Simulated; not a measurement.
Relaxation of a generated trial cell of SnO2 in the polar-ZrO2 structure type; 12 atoms in the cell, which starts as Pca2₁ (No. 29), oP12; a = 5.274 Å, b = 5.081 Å, c = 5.091 Å, α = β = γ = 90.00°. These are PBE (plane waves to 420 eV, PAW, scalar-relativistic) values and carry that method's errors. Γ-centred k-mesh 4×4×4 on the run's cell (coarser than for final values), Fermi–Dirac smearing 0.05 eV. This is the first round of the run.

The optimiser's lines from the output (shortened; P is positive under compression):

```
relax step   1: F+E_penalty+E_count = -28634.55438120 eV  Δ(F+E_penalty+E_count) = +0.000e0 eV  max|allowed force component| = 8.009e-1 eV/Å  Δτ_max = 0.0000 Å  P = +2.043 GPa  Ω = 136.425 Å³  (8 SCF iters, dr2 threshold 1.00e-7 eV, accepted)
relax step   2: F+E_penalty+E_count = -28634.66858153 eV  Δ(F+E_penalty+E_count) = -1.142e-1 eV  max|allowed force component| = 4.014e-1 eV/Å  Δτ_max = 0.0306 Å  P = -0.110 GPa  Ω = 138.330 Å³  (7 SCF iters, dr2 threshold 1.20e-6 eV, accepted)
relax step   3: F+E_penalty+E_count = -28634.74729813 eV  Δ(F+E_penalty+E_count) = -7.872e-2 eV  max|allowed force component| = 2.924e-1 eV/Å  Δτ_max = 0.0320 Å  P = -0.658 GPa  Ω = 139.125 Å³  (7 SCF iters, dr2 threshold 1.20e-6 eV, accepted)
relax step   4: F+E_penalty+E_count = -28635.19348807 eV  Δ(F+E_penalty+E_count) = -4.462e-1 eV  max|allowed force component| = 4.078e-1 eV/Å  Δτ_max = 0.2000 Å  P = +0.556 GPa  Ω = 142.369 Å³  (8 SCF iters, dr2 threshold 1.20e-6 eV, accepted)
relax step   5: F+E_penalty+E_count = -28635.60052745 eV  Δ(F+E_penalty+E_count) = -4.070e-1 eV  max|allowed force component| = 6.482e-1 eV/Å  Δτ_max = 0.1952 Å  P = +0.501 GPa  Ω = 146.135 Å³  (8 SCF iters, dr2 threshold 1.20e-6 eV, accepted)
relax step   6: F+E_penalty+E_count = -28635.97480316 eV  Δ(F+E_penalty+E_count) = -3.743e-1 eV  max|allowed force component| = 1.519e-1 eV/Å  Δτ_max = 0.1844 Å  P = -0.129 GPa  Ω = 147.228 Å³  (8 SCF iters, dr2 threshold 1.20e-6 eV, accepted)
relax step   7: F+E_penalty+E_count = -28635.98315618 eV  Δ(F+E_penalty+E_count) = -8.353e-3 eV  max|allowed force component| = 1.744e-2 eV/Å  Δτ_max = 0.0108 Å  P = +0.145 GPa  Ω = 147.048 Å³  (6 SCF iters, dr2 threshold 1.20e-6 eV, accepted)
relax step   8: F+E_penalty+E_count = -28635.98306797 eV  Δ(F+E_penalty+E_count) = +8.821e-5 eV  max|allowed force component| = 4.054e-3 eV/Å  Δτ_max = 0.0021 Å  P = -0.010 GPa  Ω = 147.140 Å³  (5 SCF iters, dr2 threshold 9.10e-8 eV, accepted)
relax step   9: F+E_penalty+E_count = -28636.07520733 eV  Δ(F+E_penalty+E_count) = -9.214e-2 eV  max|allowed force component| = 3.827e-3 eV/Å  Δτ_max = 0.0000 Å  P = +0.916 GPa  Ω = 147.140 Å³  stress off target by 1.76e0 GPa  SCF on the basis re-selected at this cell (its energy is not comparable with the rows above)  (8 SCF iters)
relax step  10: F+E_penalty+E_count = -28636.08133417 eV  Δ(F+E_penalty+E_count) = -6.127e-3 eV  max|allowed force component| = 4.488e-3 eV/Å  Δτ_max = 0.0097 Å  P = +0.045 GPa  Ω = 147.920 Å³  (5 SCF iters, dr2 threshold 1.20e-6 eV, accepted)
relax step  11: F+E_penalty+E_count = -28636.08127148 eV  Δ(F+E_penalty+E_count) = +6.268e-5 eV  max|allowed force component| = 9.610e-4 eV/Å  Δτ_max = 0.0009 Å  P = -0.002 GPa  Ω = 147.976 Å³  (5 SCF iters, dr2 threshold 4.56e-8 eV, accepted)
relax step  12: F+E_penalty+E_count = -28636.08327972 eV  Δ(F+E_penalty+E_count) = -2.008e-3 eV  max|allowed force component| = 8.936e-4 eV/Å  Δτ_max = 0.0000 Å  P = +0.005 GPa  Ω = 147.976 Å³  stress off target by 3.51e-2 GPa  SCF on the basis re-selected at this cell (its energy is not comparable with the rows above)  (7 SCF iters)
relax step  13: F+E_penalty+E_count = -28636.08328497 eV  Δ(F+E_penalty+E_count) = -5.249e-6 eV  max|allowed force component| = 8.345e-5 eV/Å  Δτ_max = 0.0004 Å  P = +0.000 GPa  Ω = 147.982 Å³  (5 SCF iters, dr2 threshold 3.08e-9 eV, accepted)
relax step  14: F+E_penalty+E_count = -28636.08325947 eV  Δ(F+E_penalty+E_count) = +2.550e-5 eV  max|allowed force component| = 8.240e-5 eV/Å  Δτ_max = 0.0000 Å  P = +0.000 GPa  Ω = 147.982 Å³  stress off target by 3.50e-3 GPa  SCF on the basis re-selected at this cell (its energy is not comparable with the rows above)  (5 SCF iters)
```

From the first to the last row the energy changes by -0.13 eV/atom and the volume by +8.5 %. The last row is marked as not comparable with the walk above it, whose basis was carried along; it does compare with step 1, since both stand on a basis selected at the nominal cutoff for their own cell.

Energy and pressure jump between steps 8 and 9 at one geometry, where the plane-wave basis was selected anew. While the cell walks, the set of plane waves is carried along, so its effective cutoff drifts with the strain; re-selecting it at 420 eV moved the energy by -0.008 eV/atom and the pressure by 0.9 GPa. Only step 1 and rows on a re-selected basis compare with each other.

Later rounds, restarted from the end of this one on a renewed k-mesh, logged 6 more steps and released under 0.01 eV/atom more. The final structure after all rounds: Pbcn (No. 60), oP12; a = 4.7897 Å, b = 5.8237 Å, c = 5.3059 Å, α = 90.00°, β = 90.00°, γ = 90.00°. Between re-selections the logged energies stand on a plane-wave basis carried along with the cell. No spin polarisation in the result.

The run could not lose the symmetry of its start.

The first start was generated by placing the elements on the sites of a structure type. Materials Project lists a structure of SnO2 in the same space group, Pbcn (No. 60); the sites were not compared with it, nor with measured phases. Known forms of SnO2 include space group No. 136.
